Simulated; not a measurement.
Input and command of a calculation (plane waves; scalar-relativistic PAW potentials unless the input names others):

```yaml
crystal:
  lattice:
    - [4.0698957156, 0.0, 0.0]
    - [0.0, 4.0698957156, 0.0]
    - [0.0, 0.0, 4.0698957156]
  atoms:
    - { symbol: Al, position: [0.0, 0.5, 0.5] }
    - { symbol: Al, position: [0.5, 0.0, 0.5] }
    - { symbol: Al, position: [0.5, 0.5, 0.0] }
    - { symbol: Pd, position: [0.0, 0.0, 0.0] }
basis:
  ecutwfc: 420
kpoints:
  mp_grid: { grid: [10, 10, 10] }
hamiltonian:
  xc: pbesol
scf:
  occupations: { method: gaussian, width: 0.1 }
  mixing: { algorithm: broyden, beta: 1.0, ndim: 1, preconditioner: none }
  max_iter: 75
output:
  forces: true
  eigenvalues: true
  stress: true
```

```bash
dft run input.yaml --threads 1 --pin off --max-ram 1331MiB --backend cpu --events-out ev --progress --plain --runs-dir out
```

Abridged log:
```
Basis set: ecut = 420 eV, 1357 PW (Γ), exchange–correlation on 60×60×60 points (8 copies of the dense FFT grid, shifted against one another)
Bands: 18, of which v1, the nominal top of the filled ones, is band 14 counted from 1 (13 counted from 0)
Symmetry: 48 space group operations
k-points: 56 of 1000
SCF iter   1: F=—  HF=-8481.457517 eV  |F-HF|=—  |Δ(HF+E_count)|=         —  Δρ=6.80e-3  dr2=3.63e-2  ethr=1.77e-3  ⟨swp⟩=5.9  Hψ=5361  notcnv=0
SCF iter   2: F=—  HF=-8481.569411 eV  |F-HF|=—  |Δ(HF+E_count)|=   1.12e-1  Δρ=2.57e-2  dr2=6.58e-1  ethr=1.34e-4  ⟨swp⟩=2.1  Hψ=2435  notcnv=0  defer=28  κ⁻¹=1.0e0(r=1)
SCF iter   3: F=—  HF=-8481.451506 eV  |F-HF|=—  |Δ(HF+E_count)|=   1.18e-1  Δρ=2.17e-4  dr2=5.42e-5  ethr=1.34e-4  ⟨swp⟩=2.1  Hψ=1960  notcnv=0  defer=28  κ⁻¹=1.0e0(r=1)
SCF iter   4: F=—  HF=-8481.451494 eV  |F-HF|=—  |Δ(HF+E_count)|=   1.19e-5  Δρ=6.37e-5  dr2=3.01e-6  ethr=2.01e-7  ⟨swp⟩=2.0  Hψ=1945  notcnv=0  κ⁻¹=1.0e0(r=1)
SCF iter   5: F=—  HF=-8481.451493 eV  |F-HF|=—  |Δ(HF+E_count)|=   9.09e-7  Δρ=4.24e-5  dr2=1.36e-6  ethr=1.11e-8  ⟨swp⟩=2.0  Hψ=1655  notcnv=0  κ⁻¹=1.0e0(r=1)
SCF iter   6: F=—  HF=-8481.451498 eV  |F-HF|=—  |Δ(HF+E_count)|=   4.44e-6  Δρ=1.68e-4  dr2=2.81e-5  ethr=5.04e-9  ⟨swp⟩=2.2  Hψ=1761  notcnv=0  κ⁻¹=1.0e0(r=1)
SCF iter   7: F=-8481.451493 eV  HF=-8481.451493 eV  |F-HF|=1.67e-8  |Δ(HF+E_count)|=   4.68e-6  Δρ=4.68e-6  dr2=2.06e-8  ethr=3.70e-10  ⟨swp⟩=4.8  Hψ=5045  notcnv=0
SCF 1 converged in 7 iterations: F = -8481.451493 eV  dr2 = 2.06e-8
SCF converged after 7 iterations
Stability not checked: this state was not tested for a lower state beside it, because the mixer in use, unlike msr1, does not test its closes by its own steps (another_mixer; see scf.mixing.algorithm and scf.lower_state_search)
Free energy (F): -8481.451493 eV
Harris-Foulkes:  -8481.451493 eV  (|F-HF|=1.67e-8)
Internal energy: -8481.441248 eV  (E = F + TS)
E sigma→0 (E₀):  -8481.446371 eV
Entropy (-TS):   -0.010244 eV (-2.561 meV/atom)
Fermi energy:    10.196646 eV
--- Forces (eV/Å), atoms counted from 1 ---
  atom   1  Al     0.00000000     0.00000000     0.00000000
  atom   2  Al     0.00000000     0.00000000     0.00000000
  atom   3  Al     0.00000000     0.00000000     0.00000000
  atom   4  Pd     0.00000000     0.00000000     0.00000000
--- Stress (GPa, compression-positive) ---
      -10.144701       0.000000       0.000000
        0.000000     -10.144701       0.000000
        0.000000       0.000000     -10.144701
  P = ⅓ Tr σ = -10.1447 GPa (-101.447 kbar)
```

One setting here is unusual or wrong in general: mixing far too strong (scf.mixing: not typed → {"algorithm": "broyden", "beta": 1.0, "ndim": 1, "preconditioner": "none"}). For this cell it did little harm to the result: the run converged in 7 SCF iterations (reference: 6) with an energy at zero smearing within 0.01 meV/atom of the reference's, pressure -10.14 GPa, largest force 0.000 eV/Å, no gap on the mesh. A reference run from the same start on usual settings converged with pressure -10.15 GPa, largest force 0.000 eV/Å, no gap on the mesh.

Time and hardware: of two timed runs behind this (inputs of 4 atoms), the shorter needed 12 s of wall time and the longer 18 s, on one thread (processor not recorded). Among them: PBEsol single point, 12 s. The program was a development build.
